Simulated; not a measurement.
**InSe at a changed volume — electric field gradients**

The cell is a COD entry, relaxed with PBE at fixed cell and then changed (volume scaled by 0.98, ions relaxed).

Space group P6_3/mmc (No. 194); a = 4.0228, c = 16.8164 Å, γ = 120.00°.

| site | Wyckoff | site symmetry | x | y | z |
| --- | --- | --- | --- | --- | --- |
| In | 4f | 3m. | 0.3333 | 0.6667 | 0.1669 |
| Se | 4f | 3m. | 0.3333 | 0.6667 | 0.5903 |

One atom of each set is listed.

Level of theory: DFT, PBE, plane waves and PAW, scalar-relativistic, 420 eV cutoff, Γ-centred 13×13×3 k-points, Fermi–Dirac smearing 0.05 eV.

V_zz is the principal component of the electric field gradient with the largest magnitude, η = (V_xx − V_yy)/V_zz and C_Q = eQV_zz/h.

¹¹⁵In: I = 9/2, Q = 772.0 mb. Quadrupole moments are those of Pyykkö's year-2017 table.

Q: Which values are expected at the nuclei?

A: 

| site | atoms | first shell | V_zz (10²¹ V/m²) | η | C_Q (MHz) |
| --- | --- | --- | --- | --- | --- |
| In | 4 | 3 Se at 2.66 Å; also 1 In at 2.79 Å | -10.98 | 0.00 | -205 |
| Se | 4 | 3 In at 2.66 Å | -6.17 | 0.00 | – |

An axis of threefold or higher order runs through In and Se, so V_zz lies along it and η is zero.

Se has no stable isotope with a ground-state quadrupole moment in the table, so no C_Q is given.

Without spin–orbit coupling (the program notes it for In) the gradients can shift by some per cent, and by up to a factor of two, as the program warns. With a gap of 0.4 eV on this mesh, the gradients can still move by some per cent as the k-mesh gets denser.

The run behind this (8 atoms in its input) needed 64 s of wall time on one thread of Intel Xeon 6975P-C (Granite Rapids), with a peak memory of 0.9 GiB. Command: `dft run input.yaml --threads 1 --pin off --max-ram 3072MiB --backend cpu --events-out ev --progress --plain --runs-dir out`. The host was shared with other jobs. The program was a development build.
